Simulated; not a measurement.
Te₃As₂:
```
CELL_PARAMETERS angstrom
      2.03350     1.17404    10.21083
     -2.03350     1.17404    10.21083
      0.00000    -2.34808    10.21083
ATOMIC_POSITIONS crystal
  As 0.39387 0.39387 0.39387
  As 0.60613 0.60613 0.60613
  Te 0.00000 0.00000 0.00000
  Te 0.22103 0.22103 0.22103
  Te 0.77897 0.77897 0.77897
```

Relaxed with r²SCAN.

Task: Map the electron localisation function on the plane through (0.394, 0.394, 0.394) spanned by u = [1, 0, 0] and v = [-1, 1, 1] in lattice vectors, from r²SCAN in a plane-wave PAW code.

Result: x is the fraction of u, y of v (the angle between them is 38°; rows are the nearest grid lines); atoms in the plane: As at (0.00, 0.00), As at (0.42, 0.21), Te at (0.21, 0.61), Te at (0.65, 0.83), Te at (0.77, 0.39).
```
|3147641000000014688888875310000001588513|
|5223675310000001489855567752000000025885|
|8754676521000000269954345675200000002578|
|4688887642110000004975100135652000000124|
|5556666543110000000298620101356520001355|
|7877876531100000000038986300125663101367|
|7776677753100000000002898742124575200257|
|5775433467741000000000015998765667631015|
|1477520002577410000022210015898877652001|
|0026763000025773100146777631013666542100|
|0002676310003676200156788886200133321100|
|0000026765322467741036766678996200000000|
|0000000247776667774113665433468995100000|
|0000000123457788876300256531001479951000|
|0000001124556666765300136642000147994000|
|0000001135678887532100001466420002689820|
|5100000113577667886300000014665322357995|
|8510000001246741137831000000136776667898|
|8630000000125762122773100000013678877888|
|6531000000001257521188520000013567888766|
|4311000000000013577678863100012578888764|
|7641000000000012346788775210001258864467|
|4764100000000013456788765310000136874224|
|3147641000000014688888875310000001588513|
```
Scale: ten equal steps from 0.008 (start of '0') to 0.773 (end of '9'), in the order '0123456789'; x runs from 0.000 to 1.00, y from 0.000 (bottom) to 1.00 (top).

The density is the valence pseudo-density with augmentation charge, so density and ELF within about 1 Å of a nucleus are not all-electron values.

Space group R-3m. The start of the workflow was typed in or built on a structure type; neither database checked (COD, Materials Project) lists it. COD files the formula under space group No. 12. Its standing as an ambient phase is unchecked. The cell was relaxed with r²SCAN under the symmetry of its start; whether a distortion lowers the energy is not shown. The volume moved by 23 % from the start of the relaxation. Scalar-relativistic: spin–orbit coupling is off unless named, which matters more the heavier the elements.

Potentials: the earlier of the program's two PAW sets. The files were generated under PBE; for other functionals the program regenerates the frozen cores, and for LDA and PBEsol the local potential too.
